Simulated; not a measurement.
Here is the system:

Starting cell, hypothetical PdGe (rock salt):

```
CELL_PARAMETERS angstrom
      0.00000     2.56412     2.56412
      2.56412     0.00000     2.56412
      2.56412     2.56412     0.00000
ATOMIC_POSITIONS crystal
  Ge 0.00000 0.00000 0.00000
  Pd 0.50000 0.50000 0.50000
```

In each cell atom 1 (Ge, nearest neighbour Pd at 2.564 Å; its periodic images, 3.6 Å or more away, move with it) moves by s·(-1.000, 0.000, 0.000) (towards the nearest neighbour), the rest being held.

The numbers are results of PBEsol (plane waves to 420 eV, PAW, scalar-relativistic), not measurements. k mesh 13×13×13 (Γ-centred), Fermi-Dirac smearing 0.05 eV. E stands for the smeared free energy. With partly filled bands, energies and forces of such displacements shift with the k mesh and the smearing. PdGe is run without spin polarisation. PdGe was placed on the rocksalt prototype; in this space group it isn't among the measured cells at hand, so it is a hypothetical phase, unless it forms under other conditions; the measured ambient cells at hand have space group No. 62. PdGe was relaxed with its symmetry unable to fall. ΔE is measured from the undisplaced structure.

The scan covers s from -0.260 to 0.260 Å in 11 points.

Problem. Is the energy the same for equal positive and negative displacements?

Solution. Even: the same for both signs. With its periodic images moving along, the atom's site symmetry in this cell is m-3m.

Problem. What force acts on the atom along the line at s = -0.260 Å?

Solution. 1.25 eV/Å.

Problem. What is the energy change at s = 0.260 Å?

Solution. 123 meV/cell.

Problem. What is the force constant k = d²E/ds² of this move at s = 0?

Solution. 2.53 eV/Å².

Problem. With two atoms in the cell this is the zone-centre optical mode. What wavenumber follows?

Solution. 126 cm⁻¹.

(A displaced cell: forces are minus the slopes of the energy, force constants its curvatures, and phonons follow from these.)
